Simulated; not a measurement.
# Mg started at a second open point in cubic perovskite SrTiO3, 41 atoms, charge +2

Level of theory: DFT, PBEsol, PAW, plane waves.

The input as it was run:

```yaml
crystal:
  lattice:
    - [7.782821, 0.000000, 0.000000]
    - [0.000000, 7.782821, 0.000000]
    - [0.000000, 0.000000, 7.782821]
  atoms:
    - { symbol: Sr, position: [0.998491, 0.001053, 0.997268] }
    - { symbol: Sr, position: [0.002117, 0.997567, 0.500665] }
    - { symbol: Sr, position: [0.001302, 0.504917, 0.001132] }
    - { symbol: Sr, position: [0.001073, 0.498756, 0.498254] }
    - { symbol: Sr, position: [0.496270, 0.998194, 0.002101] }
    - { symbol: Sr, position: [0.499259, 0.001256, 0.499600] }
    - { symbol: Sr, position: [0.500141, 0.499603, 0.008488] }
    - { symbol: Sr, position: [0.499634, 0.498296, 0.498576] }
    - { symbol: Ti, position: [0.247462, 0.249383, 0.249008] }
    - { symbol: Ti, position: [0.247681, 0.252380, 0.747095] }
    - { symbol: Ti, position: [0.245116, 0.749685, 0.247900] }
    - { symbol: Ti, position: [0.248988, 0.751250, 0.747103] }
    - { symbol: Ti, position: [0.750549, 0.249323, 0.250047] }
    - { symbol: Ti, position: [0.746974, 0.248949, 0.751964] }
    - { symbol: Ti, position: [0.749310, 0.750720, 0.251535] }
    - { symbol: Ti, position: [0.752506, 0.751875, 0.751410] }
    - { symbol: O, position: [0.248828, 0.247714, 0.999775] }
    - { symbol: O, position: [0.250228, 0.249540, 0.497027] }
    - { symbol: O, position: [0.250897, 0.748782, 0.003737] }
    - { symbol: O, position: [0.250702, 0.747193, 0.498850] }
    - { symbol: O, position: [0.750632, 0.250761, 0.000298] }
    - { symbol: O, position: [0.755479, 0.247476, 0.495164] }
    - { symbol: O, position: [0.751665, 0.747974, 0.995800] }
    - { symbol: O, position: [0.745635, 0.750418, 0.502781] }
    - { symbol: O, position: [0.996319, 0.256596, 0.255662] }
    - { symbol: O, position: [0.999212, 0.247008, 0.752068] }
    - { symbol: O, position: [0.998529, 0.750440, 0.252034] }
    - { symbol: O, position: [0.998839, 0.753337, 0.747015] }
    - { symbol: O, position: [0.501102, 0.247924, 0.245959] }
    - { symbol: O, position: [0.495397, 0.248204, 0.750338] }
    - { symbol: O, position: [0.499540, 0.750262, 0.246445] }
    - { symbol: O, position: [0.501686, 0.750648, 0.754082] }
    - { symbol: O, position: [0.249749, 0.997960, 0.248431] }
    - { symbol: O, position: [0.250971, 0.001361, 0.747215] }
    - { symbol: O, position: [0.249707, 0.502735, 0.247634] }
    - { symbol: O, position: [0.255008, 0.496268, 0.745674] }
    - { symbol: O, position: [0.742828, 0.002758, 0.252980] }
    - { symbol: O, position: [0.749444, 0.995124, 0.751078] }
    - { symbol: O, position: [0.749653, 0.499308, 0.249627] }
    - { symbol: O, position: [0.748642, 0.499604, 0.750112] }
    - { symbol: Mg, position: [0.253556, 0.501424, 0.502835] }
  symmetry: { detect: false }
kpoints:
  mp_grid: { grid: [1, 1, 1], shift: [0.25, 0.25, 0.25] }
hamiltonian:
  xc: pbesol
total_charge: 2
scf:
  occupations: { method: fermi_dirac, width: 0.01 }
relax:
  f_tol: 0.03
  max_steps: 80
  escape_saddle: false
  adjacent_minimum: "off"
output:
  forces: true
  eigenvalues: true
  populations: true
  charged_corrections: { epsilon: 300 }
  write_density: true
  write_potential: true
  elf: true
  volumetric_format: npy
```

Started with:

```sh
dft run in.yaml --threads 2 --pin off --max-ram 30400MiB --runs-dir r --events-out ev --progress --plain --backend cuda --devices 0, --max-vram 18GiB
```

Output (machine lines and repeated set-up lines are left out; […] marks rows cut from tables):

```
Pseudopotentials: kind: paw
Functional definition: PBEsol
  exchange = pbesol_x
  correlation = pbesol_c
Crystal: 41 atoms, lattice volume = 471.423 Å³
Basis set: ecut = 420 eV, 9171 PW (Γ), exchange–correlation on 108×108×108 points (8 copies of the dense FFT grid, shifted against one another)
Bands: 205, of which v1, the nominal top of the filled ones, is band 164 counted from 1 (163 counted from 0)
Symmetry: 1 space group operations
k-points: 1
Non-local potential: Sr, projectors of the file, l = 0: 3, l = 1: 2, l = 2: 2
Non-local potential: Ti, projectors of the file, l = 0: 3, l = 1: 2, l = 2: 3, l = 3: 1
Non-local potential: O, projectors of the file, l = 0: 2, l = 1: 2, l = 2: 1
Non-local potential: Mg, projectors of the file, l = 0: 3, l = 1: 2, l = 2: 1
PAW form: soft (Blöchl's): semilocal exchange-correlation on the pseudo side does not see the compensation charge
PAW frozen core: Sr, regenerated for the run's functional, and the local potential with it (the file was generated under x = pbe(κ = 0.804, μ = 0.2195149727645171), c = pbe(β = 0.06672455060314922))
PAW frozen core: Ti, regenerated for the run's functional, and the local potential with it (the file was generated under x = pbe(κ = 0.804, μ = 0.2195149727645171), c = pbe(β = 0.06672455060314922))
PAW frozen core: O, regenerated for the run's functional, and the local potential with it (the file was generated under x = pbe(κ = 0.804, μ = 0.2195149727645171), c = pbe(β = 0.06672455060314922))
PAW frozen core: Mg, regenerated for the run's functional, and the local potential with it (the file was generated under x = pbe(κ = 0.804, μ = 0.2195149727645171), c = pbe(β = 0.06672455060314922))
PAW one-centre angular grid: Sr, 110 points (default); XC on 64 Gauss nodes
PAW one-centre angular grid: Ti, 590 points (default); XC on 64 Gauss nodes
PAW one-centre angular grid: O, 110 points (default); XC on 64 Gauss nodes
PAW one-centre angular grid: Mg, 110 points (default); XC on 64 Gauss nodes
Initial density: superposition of atomic densities (neutral atoms scaled as one to the charged cell's electrons: chi_scale 0, normalization atom), corrected by the library's trained network
Initial wavefunctions: pseudopotential atomic-orbital guess
Functional: x = pbesol(κ = 0.804, μ = 0.12345679012345678), c = pbesol(β = 0.046)
SCF iter   1: F=—  HF=-63186.085381 eV  |F-HF|=—  |Δ(HF+E_count)|=         —  Δρ=1.86e-2  dr2=2.61e0  ethr=1.77e-3  ⟨swp⟩=8.0  Hψ=1065  notcnv=0  defer=11
preconditioner: auto → Resta (q_TF=auto, 2.568 Å⁻¹)  ε∞=5.8  [insulator: Δε(μ)=1.999 eV  Ē_g=12.090 eV  σ=0.010 eV  W_gap=1.00  n_scr=146 (ndim 8)  ℏωp=26.5 eV  f_vac=0.000  D(μ)=0.00/eV (n_scr^D=0)  ε∞_Penn≈5.8]
SCF iter   2: F=—  HF=-63185.663127 eV  |F-HF|=—  |Δ(HF+E_count)|=   4.22e-1  Δρ=7.74e-3  dr2=6.37e-1  ethr=7.95e-4  ⟨swp⟩=2.0  Hψ=242  notcnv=0  defer=35
SCF iter   3: F=—  HF=-63185.511043 eV  |F-HF|=—  |Δ(HF+E_count)|=   1.52e-1  Δρ=2.32e-3  dr2=6.01e-2  ethr=1.94e-4  ⟨swp⟩=3.0  Hψ=332  notcnv=0  defer=35
SCF iter   4: F=—  HF=-63185.497520 eV  |F-HF|=—  |Δ(HF+E_count)|=   1.35e-2  Δρ=6.75e-4  dr2=2.90e-3  ethr=1.83e-5  ⟨swp⟩=3.0  Hψ=337  notcnv=0  defer=35
SCF iter   5: F=—  HF=-63185.495046 eV  |F-HF|=—  |Δ(HF+E_count)|=   2.47e-3  Δρ=1.67e-4  dr2=1.49e-4  ethr=8.85e-7  ⟨swp⟩=2.0  Hψ=401  notcnv=0  defer=35
SCF iter   6: F=—  HF=-63185.495027 eV  |F-HF|=—  |Δ(HF+E_count)|=   1.95e-5  Δρ=5.39e-5  dr2=2.27e-5  ethr=4.54e-8  ⟨swp⟩=2.0  Hψ=321  notcnv=0  defer=35
SCF iter   7: F=-63185.495024 eV  HF=-63185.495025 eV  |F-HF|=9.92e-7  |Δ(HF+E_count)|=   1.92e-6  Δρ=1.96e-5  dr2=1.93e-6  ethr=6.86e-9  ⟨swp⟩=22.0  Hψ=2643  notcnv=0
SCF 1 converged in 7 iterations: F = -63185.495024 eV  dr2 = 1.93e-6
  greatest PAW one-centre occupation: 1.004 electrons in one spin orbital (limit 2), on the Mg atom at site 40 (counted from 0), in its partial waves of l = 1
relax step   1: F+E_penalty+E_count = -63185.49502379 eV  Δ(F+E_penalty+E_count) = +0.000e0 eV  max|allowed force component| = 1.385e1 eV/Å  Δτ_max = 0.0000 Å  (7 SCF iters, dr2 threshold 2.25e-5 eV, accepted)
Initial density: handed on by an earlier stage of this run
Initial wavefunctions: those handed on with the density
iter 1 solved again at ethr=3.89e-4 eV; its pass at ethr=3.10e-3 eV (dr2=1.28e0 eV) is discarded
[…]
preconditioner: auto → Resta (q_TF=auto, 2.568 Å⁻¹)  ε∞=5.6  [insulator: Δε(μ)=2.571 eV  Ē_g=12.322 eV  σ=0.010 eV  W_gap=1.00  n_scr=146 (ndim 8)  ℏωp=26.5 eV  f_vac=0.000  D(μ)=0.00/eV (n_scr^D=0)  ε∞_Penn≈5.6]
[…]
SCF 2 converged in 6 iterations: F = -63189.805731 eV  dr2 = 5.74e-6
  greatest PAW one-centre occupation: 1.002 electrons in one spin orbital (limit 2), on the Mg atom at site 40 (counted from 0), in its partial waves of l = 1
relax step   2: F+E_penalty+E_count = -63189.80573080 eV  Δ(F+E_penalty+E_count) = -4.311e0 eV  max|allowed force component| = 6.481e0 eV/Å  Δτ_max = 0.1950 Å  (6 SCF iters, dr2 threshold 1.00e-4 eV, accepted)
[…]
preconditioner: auto → Resta (q_TF=auto, 2.568 Å⁻¹)  ε∞=5.6  [insulator: Δε(μ)=2.504 eV  Ē_g=12.312 eV  σ=0.010 eV  W_gap=1.00  n_scr=146 (ndim 8)  ℏωp=26.5 eV  f_vac=0.000  D(μ)=0.00/eV (n_scr^D=0)  ε∞_Penn≈5.6]
relax step   3: F+E_penalty+E_count = -63191.62761968 eV  Δ(F+E_penalty+E_count) = -1.822e0 eV  max|allowed force component| = 1.599e0 eV/Å  Δτ_max = 0.1967 Å  (6 SCF iters, dr2 threshold 1.00e-4 eV, accepted)
preconditioner: auto → Resta (q_TF=auto, 2.568 Å⁻¹)  ε∞=5.7  [insulator: Δε(μ)=2.617 eV  Ē_g=12.272 eV  σ=0.010 eV  W_gap=1.00  n_scr=146 (ndim 8)  ℏωp=26.5 eV  f_vac=0.001  D(μ)=0.00/eV (n_scr^D=0)  ε∞_Penn≈5.7]
relax step   4: F+E_penalty+E_count = -63191.73759651 eV  Δ(F+E_penalty+E_count) = -1.100e-1 eV  max|allowed force component| = 6.354e-1 eV/Å  Δτ_max = 0.2000 Å  (6 SCF iters, dr2 threshold 1.00e-4 eV, accepted)
preconditioner: auto → Resta (q_TF=auto, 2.568 Å⁻¹)  ε∞=5.7  [insulator: Δε(μ)=2.658 eV  Ē_g=12.247 eV  σ=0.010 eV  W_gap=1.00  n_scr=146 (ndim 8)  ℏωp=26.5 eV  f_vac=0.000  D(μ)=0.00/eV (n_scr^D=0)  ε∞_Penn≈5.7]
relax step   5: F+E_penalty+E_count = -63191.86014505 eV  Δ(F+E_penalty+E_count) = -1.225e-1 eV  max|allowed force component| = 3.397e-1 eV/Å  Δτ_max = 0.1179 Å  (6 SCF iters, dr2 threshold 2.52e-5 eV, accepted)
preconditioner: auto → Resta (q_TF=auto, 2.568 Å⁻¹)  ε∞=5.7  [insulator: Δε(μ)=2.638 eV  Ē_g=12.233 eV  σ=0.010 eV  W_gap=1.00  n_scr=146 (ndim 8)  ℏωp=26.5 eV  f_vac=0.000  D(μ)=0.00/eV (n_scr^D=0)  ε∞_Penn≈5.7]
relax step   6: F+E_penalty+E_count = -63191.88292080 eV  Δ(F+E_penalty+E_count) = -2.278e-2 eV  max|allowed force component| = 9.364e-2 eV/Å  Δτ_max = 0.0552 Å  (6 SCF iters, dr2 threshold 1.82e-5 eV, accepted)
preconditioner: auto → Resta (q_TF=auto, 2.568 Å⁻¹)  ε∞=5.7  [insulator: Δε(μ)=2.656 eV  Ē_g=12.242 eV  σ=0.010 eV  W_gap=1.00  n_scr=146 (ndim 8)  ℏωp=26.5 eV  f_vac=0.000  D(μ)=0.00/eV (n_scr^D=0)  ε∞_Penn≈5.7]
relax step   7: F+E_penalty+E_count = -63191.88477867 eV  Δ(F+E_penalty+E_count) = -1.858e-3 eV  max|allowed force component| = 1.063e-1 eV/Å  Δτ_max = 0.0266 Å  (6 SCF iters, accepted)
preconditioner: auto → Resta (q_TF=auto, 2.568 Å⁻¹)  ε∞=5.7  [insulator: Δε(μ)=2.707 eV  Ē_g=12.257 eV  σ=0.010 eV  W_gap=1.00  n_scr=146 (ndim 8)  ℏωp=26.5 eV  f_vac=0.000  D(μ)=0.00/eV (n_scr^D=0)  ε∞_Penn≈5.7]
relax step   8: F+E_penalty+E_count = -63191.88954019 eV  Δ(F+E_penalty+E_count) = -4.762e-3 eV  max|allowed force component| = 1.573e-1 eV/Å  Δτ_max = 0.0303 Å  (7 SCF iters, accepted)
preconditioner: auto → Resta (q_TF=auto, 2.568 Å⁻¹)  ε∞=5.7  [insulator: Δε(μ)=2.700 eV  Ē_g=12.261 eV  σ=0.010 eV  W_gap=1.00  n_scr=146 (ndim 8)  ℏωp=26.5 eV  f_vac=0.000  D(μ)=0.00/eV (n_scr^D=0)  ε∞_Penn≈5.7]
relax step   9: F+E_penalty+E_count = -63191.89422425 eV  Δ(F+E_penalty+E_count) = -4.684e-3 eV  max|allowed force component| = 1.858e-1 eV/Å  Δτ_max = 0.0310 Å  (6 SCF iters, dr2 threshold 2.47e-5 eV, accepted)
preconditioner: auto → Resta (q_TF=auto, 2.568 Å⁻¹)  ε∞=5.7  [insulator: Δε(μ)=2.708 eV  Ē_g=12.258 eV  σ=0.010 eV  W_gap=1.00  n_scr=146 (ndim 8)  ℏωp=26.5 eV  f_vac=0.000  D(μ)=0.00/eV (n_scr^D=0)  ε∞_Penn≈5.7]
[…]
SCF 10 converged in 6 iterations: F = -63191.897564 eV  dr2 = 2.70e-8
  greatest PAW one-centre occupation: 1.001 electrons in one spin orbital (limit 2), on the Mg atom at site 40 (counted from 0), in its partial waves of l = 1
relax step  10: F+E_penalty+E_count = -63191.89756433 eV  Δ(F+E_penalty+E_count) = -3.340e-3 eV  max|allowed force component| = 1.639e-2 eV/Å  Δτ_max = 0.0147 Å  (6 SCF iters, dr2 threshold 3.45e-5 eV, accepted)
[…]
preconditioner: auto → Resta (q_TF=auto, 2.568 Å⁻¹)  ε∞=5.7  [insulator: Δε(μ)=2.716 eV  Ē_g=12.262 eV  σ=0.010 eV  W_gap=1.00  n_scr=146 (ndim 8)  ℏωp=26.5 eV  f_vac=0.000  D(μ)=0.00/eV (n_scr^D=0)  ε∞_Penn≈5.7]
SCF iter   2: F=—  HF=-63191.897564 eV  |F-HF|=—  |Δ(HF+E_count)|=   7.09e-4  Δρ=5.66e-6  dr2=6.79e-8  ethr=3.05e-11  ⟨swp⟩=8.0  Hψ=1652  notcnv=0
iter 3 did not close the SCF: its close was put off for the readings that it lacked (scf_convergence_deferred on its scf_iter line)
SCF iter   3: F=-63191.897564 eV  HF=-63191.897564 eV  |F-HF|=4.48e-9  |Δ(HF+E_count)|=   2.76e-9  Δρ=3.67e-6  dr2=2.80e-8  ethr=2.07e-11  ⟨swp⟩=1.0  Hψ=170  notcnv=0
iter 4 did not close the SCF: its close was put off for the readings that it lacked (scf_convergence_deferred on its scf_iter line)
SCF iter   4: F=-63191.897564 eV  HF=-63191.897564 eV  |F-HF|=8.08e-10  |Δ(HF+E_count)|=   5.36e-9  Δρ=6.20e-7  dr2=2.08e-9  ethr=8.54e-12  ⟨swp⟩=2.0  Hψ=320  notcnv=0
iter 5 did not close the SCF: its close was put off for the readings that it lacked (scf_convergence_deferred on its scf_iter line)
SCF iter   5: F=-63191.897564 eV  HF=-63191.897564 eV  |F-HF|=3.64e-11  |Δ(HF+E_count)|=  7.28e-12  Δρ=5.34e-7  dr2=4.90e-10  ethr=1.00e-12  ⟨swp⟩=2.0  Hψ=265  notcnv=0
SCF iter   6: F=-63191.897564 eV  HF=-63191.897564 eV  |F-HF|=1.46e-11  |Δ(HF+E_count)|=    0.00e0  Δρ=4.22e-7  dr2=2.95e-10  ethr=1.00e-12  ⟨swp⟩=5.0  Hψ=1014  notcnv=0
SCF 11 converged in 6 iterations: F = -63191.897564 eV  dr2 = 2.95e-10
relax step  11: F+E_penalty+E_count = -63191.89756434 eV  Δ(F+E_penalty+E_count) = -9.328e-9 eV  max|allowed force component| = 1.640e-2 eV/Å  Δτ_max = 0.0000 Å  (6 SCF iters, accepted)
SCF converged after 6 iterations
Free energy (F): -63191.897564 eV
Harris-Foulkes:  -63191.897564 eV  (|F-HF|=1.46e-11)
Internal energy: -63191.897564 eV  (E = F + TS)
E sigma→0 (E₀):  -63191.897564 eV
Fermi energy:    11.345094 eV
--- Per-component energies (eV) ---
  E_band       = -1828.478404
  E_kinetic    = 8436.359776
  E_local      = -20268.138010  (includes V_loc(G=0)·N_el)
  E_nonlocal   = 2903.820924
  E_hartree    = 7107.277776
  E_xc         = -3946.148544
  E_vxc        = -4575.674960  (∫ρ·V_xc dr)
  E_paw        = -33247.302621  (= ΣΔE_a)
  E_vpaw       = -2539.460996  (= ΣTr[D̂ρ^β])
  E_aug_tail   = 0.059108  (compensation charges beyond the density's cutoff)
  E_ewald      = -24180.921600
  E_core_change = 3.095626  (= ΣΔE_core)
  E_smearing   = -0.000000  (= −TS)
  E_closure    = 0.000000  (closes the sum)
  E_deformation_potential = 42.682210  (in the stress; not in F)
  Σ components = -63191.897564   (vs F -63191.897564, Δ=0.00e0)
--- Forces (eV/Å), atoms counted from 1 ---
  atom   1  Sr     0.00036024     0.00029370     0.00159183
  atom   2  Sr     0.00037235    -0.00209613    -0.00208496
  atom   3  Sr     0.00345619    -0.00061177    -0.00079829
  atom   4  Sr    -0.00385256     0.00339865     0.00654477
  atom   5  Sr    -0.00165543     0.00334513    -0.00324022
  atom   6  Sr     0.00282173     0.00372979     0.00122568
  atom   7  Sr     0.00191887    -0.00280900    -0.00490636
  atom   8  Sr    -0.00470871    -0.00787232    -0.00836784
  atom   9  Ti     0.00877244    -0.01521228    -0.00052961
  atom  10  Ti     0.01451480    -0.01206866     0.01124714
  atom  11  Ti    -0.00056157     0.00223463     0.00309683
  atom  12  Ti     0.00168724     0.00094825     0.01163265
  atom  13  Ti     0.00491367    -0.01016957    -0.00151761
  atom  14  Ti     0.00243798    -0.00837933     0.00701285
  atom  15  Ti     0.01634825     0.00680717     0.00297652
  atom  16  Ti     0.00990979     0.00865255     0.00805039
  atom  17  O      0.00108277     0.00201548    -0.00459000
  atom  18  O     -0.00836201     0.01025664    -0.00194138
  atom  19  O     -0.00285515     0.00095568    -0.00887937
  atom  20  O      0.00407407    -0.00238714     0.00073845
  atom  21  O     -0.00098109     0.00290489    -0.00768223
  atom  22  O      0.00097402     0.01111057    -0.00662544
  atom  23  O     -0.00077681     0.00037261     0.00133389
  atom  24  O      0.00152319    -0.00519423     0.00143286
  atom  25  O     -0.01150307     0.00190152     0.00242456
  atom  26  O     -0.01108622    -0.00010724    -0.00154009
  atom  27  O     -0.00821311     0.00581837    -0.00515280
  atom  28  O     -0.00510692     0.00021605    -0.00445759
  atom  29  O     -0.00336424     0.00637212     0.00134739
  atom  30  O      0.00128565     0.00009225    -0.00393851
  atom  31  O     -0.00696789    -0.00352994     0.00057180
  atom  32  O     -0.00273301     0.00447933    -0.00577153
  atom  33  O     -0.00540440     0.00115156    -0.00258983
  atom  34  O     -0.00006467     0.00680112    -0.00236360
  atom  35  O      0.00449602    -0.00507998     0.00719438
  atom  36  O     -0.00565938     0.00109021    -0.00643294
  atom  37  O      0.00053689    -0.01091796     0.00309706
  atom  38  O     -0.00258678    -0.00053845    -0.00280313
  atom  39  O     -0.00761965     0.00261074    -0.00991790
  atom  40  O      0.00479167     0.00337268     0.00820060
  atom  41  Mg     0.00775783    -0.00397139     0.01640299
  max |Σ_I F_I| component: 2.70e-5 eV/Å
--- Charged-cell corrections in eV (Makov–Payne, q = +2.000 e, ε = 300.000) ---
  F (periodic)     = -63191.897564  (uncorrected; the corrections below are reported, never added to it)
  E_corr1          = +0.034997  (monopole, q²α_M/2εL)
  F Makov-Payne    = -63191.862568  (F + E_corr1; no measured alignment; for a localised charge, not one spread in a band: unchecked)
--- Band table (eV) ---
  k-point 0: bands = ["-63.3691", "-45.7971", "-45.7957", "-45.7926", "-45.7852", "-45.6729", "-45.6690", "-45.6633", "-45.6572", "-30.6183", "-30.2167", "-30.2126", "-22.6493", "-22.4318", "-22.3024", "-22.2790", "-22.2741", "-22.2620", "-22.2318", "-22.2156", "-22.2088", "-22.2066", "-22.1935", "-22.1910", "-22.1885", "-22.1791", "-22.1634", "-22.1450", "-22.1397", "-22.1288", "-22.0970", "-22.0 …
--- Relaxed structure (11 steps of the walk, 11 accepted, 0 SCFs on fresh bases) ---
  F+E_penalty+E_count = -63191.89756434 eV   max|allowed force component| = 1.640e-2 eV/Å
  atoms:
    - { symbol: Sr, position: [0.9931211259110699, -0.001871921424932037, 0.9991141813060692] }
    - { symbol: Sr, position: [-0.005908242452419034, 0.9979259586314514, 0.4987949934674764] }
    - { symbol: Sr, position: [-0.007657240606045756, 0.4977096543140904, -0.0044938630182127836] }
    - { symbol: Sr, position: [-0.05970664744142609, 0.4978744879916181, 0.48558579561146553] }
    - { symbol: Sr, position: [0.49720382997145307, 0.9983511470244285, -0.001313299540065239] }
    - { symbol: Sr, position: [0.4962693484600717, -0.0019352717888063947, 0.49907761200953427] }
    - { symbol: Sr, position: [0.49688238958315045, 0.4984323544088956, -0.0013274189744450506] }
    - { symbol: Sr, position: [0.5608986826621664, 0.49629257445871805, 0.5022484448035893] }
    - { symbol: Ti, position: [0.2434313053156865, 0.24375647087773775, 0.24402302986300262] }
    - { symbol: Ti, position: [0.24243733328666212, 0.2418645891059727, 0.7554483971840299] }
    - { symbol: Ti, position: [0.24332734160002828, 0.7532139440017257, 0.24304712902458933] }
    - { symbol: Ti, position: [0.24106890230904554, 0.7556641849259891, 0.7549515676253621] }
    - { symbol: Ti, position: [0.743253953946546, 0.24042728015254244, 0.24126415106614799] }
    - { symbol: Ti, position: [0.7430009878142922, 0.24202242071550856, 0.7516413911002199] }
    - { symbol: Ti, position: [0.7422056697717939, 0.7535896811445302, 0.24097003893936764] }
    - { symbol: Ti, position: [0.7424620618353045, 0.7511853350459007, 0.7512069975816515] }
    - { symbol: O, position: [0.2573392482384485, 0.2530321164050016, 1.001912347834419] }
    - { symbol: O, position: [0.2480907496970953, 0.25521064494202667, 0.5026044468095661] }
    - { symbol: O, position: [0.25214392192420265, 0.7498057160910927, 0.0016542340684802682] }
    - { symbol: O, position: [0.25369133661118665, 0.7481984183999255, 0.5027672402992932] }
    - { symbol: O, position: [0.7486150746013333, 0.25010394110445744, -0.00013127649273691227] }
    - { symbol: O, position: [0.755460605039946, 0.24768086724105734, 0.5003775499741806] }
    - { symbol: O, position: [0.7541870303562038, 0.7508231231241496, 0.9993757147586432] }
    - { symbol: O, position: [0.7516484604381074, 0.7514499380707246, 0.4996175403402258] }
    - { symbol: O, position: [1.0036421148058776, 0.27207356972924884, 0.2474949483218298] }
    - { symbol: O, position: [1.0021391121057912, 0.22790729096593346, 0.7578892698064729] }
    - { symbol: O, position: [1.0040369062230763, 0.7315502555562625, 0.25176940901084843] }
    - { symbol: O, position: [1.0022866334548912, 0.7752750402856395, 0.752937085120915] }
    - { symbol: O, position: [0.5035935370241269, 0.22993564688181395, 0.2540070419014821] }
    - { symbol: O, position: [0.5021199357708258, 0.2724306556361425, 0.747419358783652] }
    - { symbol: O, position: [0.5034471619040701, 0.7740321170573492, 0.24844332289280963] }
    - { symbol: O, position: [0.5022631676797124, 0.7301722627760213, 0.7519428771173764] }
    - { symbol: O, position: [0.23310777003792568, 1.0012014819256816, 0.25332865767834933] }
    - { symbol: O, position: [0.273255051488495, 0.0009645663557830929, 0.7517031848251062] }
    - { symbol: O, position: [0.27867417606768374, 0.5019107798032315, 0.26011870488975347] }
    - { symbol: O, position: [0.2271518197234374, 0.5015545145889206, 0.7493694823481948] }
    - { symbol: O, position: [0.7748017402006934, 0.0005605248156139057, 0.24741390376095165] }
    - { symbol: O, position: [0.7299419995027413, 1.0000098301566087, 0.7518515080807083] }
    - { symbol: O, position: [0.7359190203600275, 0.5014647222528632, 0.24823357515061378] }
    - { symbol: O, position: [0.7699913044338561, 0.5005129019646578, 0.7474278473977967] }
    - { symbol: Mg, position: [0.251282320342863, 0.5016621842844199, 0.5049998772712829] }
--- Löwdin populations: 41 sites ---
  site symbol       q [e]
     0     Sr      8.2599
     1     Sr      8.2635
[…]
    39      O      6.9093
    40     Mg      8.4492
  spilling = 0.008292 (of n_electrons = 328.000000)
```

Total energies depend on the potentials used, so only differences within one code and one set of settings carry meaning.

One k point and one spin start were run, so the state needn't be the lowest, and an added charge can sit in a band of the host.

Time: 23 s of wall time on one NVIDIA H100 with 2 processor threads, on a host shared with other runs; peak host memory 1.3 GiB.
